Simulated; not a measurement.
An input:

Input:
```yaml
crystal:
  lattice:
    - [1.4618764317, 0.8440147513, 4.7255739175]
    - [-1.4618764317, 0.8440147513, 4.7255739175]
    - [0.0, -1.6880295027, 4.7255739175]
  atoms:
    - { symbol: Ni, position: [0.0, 0.0, 0.0], spin: 1.25 }
    - { symbol: O, position: [0.75, 0.75, 0.75], spin: 0.0 }
    - { symbol: Ni, position: [0.5, 0.5, 0.5], spin: -1.25 }
    - { symbol: O, position: [0.25, 0.25, 0.25], spin: 0.0 }
kpoints:
  mp_grid: { grid: [10, 10, 10] }
basis: { xc_grid: 2 }
hamiltonian:
  xc: pbesol
  pseudopotentials: { paw: { folder: ./paw }, kind: paw }
magnetization: { spin_polarized: true }
scf:
  occupations: { method: gaussian, width: 0.02 }
output:
  optics: { e_range: [0.0, 15.0], de: 0.05, sigma: 0.1, bands: { spectra_wanted_up_to: 12 eV } }
```

**Question.** How many symmetry operations and irreducible k-points will the run report?

**Answer.** 12 operations, 116 of 1000 k-points.

**Question.** With a cutoff of 420 eV, how many plane waves at Γ?

**Answer.** 675.

It took around 12 core-minutes (rough) on shared server cores.

Space group R-3m (nearly rock salt). The cell lies within 0.08 Å of space group Fm-3m (rock salt), so the lower symmetry may be a remainder of the relaxation or due to the spin order. The cell was relaxed with PBEsol under the symmetry of its start, as lowered by the spin order. The final state is antiferromagnetic, chosen from 5 collinear starts compared on coarse meshes (ties went to the first, and starts can fall back to one state), not a proven ground state. Textbook magnetic order: antiferromagnetic. No Hubbard U is applied. Point labels and valley counts follow the cell and symmetry of the run, lower than the named group.

Potentials: the earlier of the program's two PAW sets. The files were generated under PBE; for other functionals the program regenerates the frozen cores, and for LDA and PBEsol the local potential too.

The program is a plane-wave DFT code.
